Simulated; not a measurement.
TiPbO₃:
```
CELL_PARAMETERS angstrom
      3.83884     0.00000     0.00000
      0.00000     3.83884     0.00000
      0.00000     0.00000     4.78169
ATOMIC_POSITIONS crystal
  Pb 0.00000 0.00000 0.95738
  Ti 0.50000 0.50000 0.51633
  O  0.50000 0.50000 0.15244
  O  0.50000 0.00000 0.62752
  O  0.00000 0.50000 0.62752
```

The unnamed program at the PBE level (PAW) gives a gap of 1.97 eV without spin–orbit coupling, maximum at X, minimum at Z.

**Question.** What happens when spin–orbit coupling is switched on?

**Answer.** The gap decreases by 0.02 eV, to 1.95 eV; maximum on the Γ–X line, 98 % of the way from Γ, minimum at Z.

Space group P4mm. Its axis ratio c/a = 1.25 departs by over 6 % from that of the usual cell of this phase: another minimum, or an error of the functional. Symmetry was held in the PBE relaxation; phonons on a q-mesh show no instability. The run is not spin-polarised.

Potentials: the later of the program's two PAW sets.
